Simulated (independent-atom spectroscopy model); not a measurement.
# Ion backscattering of KFeS₂O₈

Material: KFeS₂O₈, density 2.892 g/cm³ (from a cell in the Crystallography Open Database). Simulated ion backscattering from a thin film (Rutherford cross sections with L'Ecuyer screening, mean atomic weights, no energy loss or resonances); ideal resolution, and atoms about as light as the ion give no peak.

Conditions: 0.2 MeV ¹H ions, scattering angle 150°.

| energy (keV) | assignment | relative intensity | kinematic factor | cross section (b/sr) |
| --- | --- | --- | --- | --- |
| 158.1 | O | 76.4 | 0.7903 | 2.36 |
| 177.9 | S | 76.3 | 0.8893 | 9.41 |
| 181.7 | K | 53.7 | 0.9083 | 13.2 |
| 187.0 | Fe | 100.0 | 0.9349 | 24.7 |
